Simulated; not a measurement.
Consider the following.

ZrRu (CsCl type)

```xyz
4
Lattice="6.4167 0.0000 0.0000 3.2084 3.2084 0.0000 0.0000 0.0000 3.2084" Properties=species:S:1:pos:R:3 pbc="T T T"
Zr     1.6042     1.6042     1.6042
Zr     4.8125     1.6042     1.6042
Ru     0.0000     0.0000     0.0000
Ru     3.2084     0.0000     0.0000
```

A phonon eigenvector at M = (0.5, 0.5, 0.0) is frozen into this cell: atom i moves by Q times the vector below, so Q is the largest atomic displacement, in Å. The cell is held. It is one choice among 2 degenerate patterns. (q is in reciprocal vectors of the primitive cell; the cell shown is doubled to hold the pattern.)

| atom | x | y | z |
|---|---|---|---|
| Zr1 | 0.000 | 1.000 | 0.000 |
| Zr2 | 0.000 | -1.000 | 0.000 |
| Ru3 | -0.500 | 0.000 | 0.000 |
| Ru4 | 0.500 | 0.000 | 0.000 |

Level of theory: LDA (plane waves to 420 eV, PAW, scalar-relativistic). k mesh 14×14×14 (Γ-centred), Fermi-Dirac smearing 0.05 eV. E stands for the smeared free energy. With partly filled bands, energies and forces of such displacements shift with the k mesh and the smearing. ZrRu is run without spin polarisation. ZrRu was relaxed with its symmetry unable to fall. The zero of ΔE is the undisplaced structure.

The scan covers Q from -0.180 to 0.180 Å in 13 points.

### Question
Is this a single well or a double well?

### Answer
A single well with its minimum at or next to zero displacement.

### Question
Which space group does the distorted structure have?

### Answer
Cmmm (No. 65), lowered from Pm-3m.

### Question
What is the energy change at Q = 0.180 Å?

### Answer
781 meV/cell.

### Question
What harmonic wavenumber does the curvature at Q = 0 give?

### Answer
233 cm⁻¹.

(For displaced atoms, the force is minus the slope of the energy, and its curvature is a force constant, which sets phonon frequencies.)
